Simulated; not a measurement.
# How far is this Mg3SeS2 from the hull?

Computed with DFT PBE, scalar-relativistic, plane waves, PAW. Settings: cutoff 420 eV, Γ-centred meshes spaced at most about 0.3 Å⁻¹, and about 0.25 Å⁻¹ or finer for metals (2π included), Gaussian smearing. No spin polarisation.

Formation energies are uncorrected and refer to the elements' standard structures at the same level.

Temperature and zero-point effects are left out. The reference forms of S and Se are held partly by dispersion forces, which this level lacks.

The competitors are the elements and 8 reference phases of this chemical system (from databases or known types: Mg2SeS, Mg4Se3S, Mg5Se, MgS, MgS2, MgS3, MgSe, MgSe2), relaxed at the same level; other known phases may be missing.

The candidate was reached from: random cell.

```xyz
6
Lattice="6.2615 0.0000 0.0000 -3.1308 5.4226 0.0000 0.0000 0.0000 3.5764" Properties=species:S:1:pos:R:3 pbc="T T T"
Mg    3.1308    0.0000    1.7882
Mg   -1.5654    2.7113    1.7882
Mg    1.5654    2.7113    1.7882
Se    0.0000    0.0000    1.7882
S     0.0000    3.6151    0.0000
S     3.1308    1.8075    0.0000
```

The lowest competing mixture at this composition:

| phase | space group | source | share of atoms | ΔE_f (eV/atom) |
| --- | --- | --- | --- | --- |
| MgS | Fm-3m (No. 225) | textbook type | 0.6667 | -1.444 |
| MgSe | P6_3mc (No. 186) | Materials Project | 0.3333 | -1.261 |

Question: What are the hull's energy here, the candidate's formation energy and its margin?

Answer: The hull lies at -1.383 eV/atom, the weighted sum of the last column. The candidate has -1.019 eV/atom, which is 0.36 eV/atom above it. The candidate matches no cell in the subsets of the Crystallography Open Database and the Materials Project at hand. The margin is far too high for a likely synthesis.
